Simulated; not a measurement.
B$_{2}$O$_{3}$, first-principles data

B2O3:
```xyz
15
Lattice="4.3441 0.0000 0.0000 -2.1720 3.7621 0.0000 0.0000 0.0000 8.3926" Properties=species:S:1:pos:R:3 pbc="T T T"
B      2.0369     2.2672     6.5067
B      1.3621     0.6304     0.9117
B      3.1170     0.8644     3.7092
B      0.9450     2.8977     1.8859
B     -0.1351     1.4949     7.4809
B     -0.8099     3.1316     4.6834
O     -0.5606     2.0537     3.8772
O      0.6738     2.2498     6.6747
O     -0.1132     3.2207     1.0797
O      2.0588     0.5414     4.5154
O      1.6115     1.7084     1.7179
O      2.8458     1.5123     7.3129
O     -1.8249     3.1609     5.5951
O      0.3471     0.6012     0.0000
O      3.6499     0.0000     2.7975
```

Space group P3_121 (No. 152); conventional cell a = 4.344 Å, b = 4.344 Å, c = 8.393 Å, α = 90.00°, β = 90.00°, γ = 120.00°.

Method: DFT-r²SCAN with PAW potentials. The cell and atoms are relaxed at this level. Other levels are named where they apply.

### Cell and energy

Volume per atom: 9.14 Å³
Density: 2.53 g/cm³
Formation energy from the elements (no fitted shifts): -2.52 eV/atom

### Electronic structure

Band gap: 7.35 eV (indirect)
Valence-band maximum: off the standard path, at k = (-0.115, 0.448, 0.427)
Conduction-band minimum: at A
Smallest direct gap on the standard path: 7.59 eV

The workflow started from a Materials Project entry (that database holds measured and hypothetical structures alike); the Crystallography Open Database files this formula in space group No. 152, but the cells were not matched. Its standing as an ambient phase is unchecked. The r²SCAN relaxation kept the symmetry of its start; whether a distortion lowers the energy is not shown. The references are the lowest solids computed at this level, not always the standard phases (solids in place of the gases).

Potentials: the later of the program's two PAW sets.
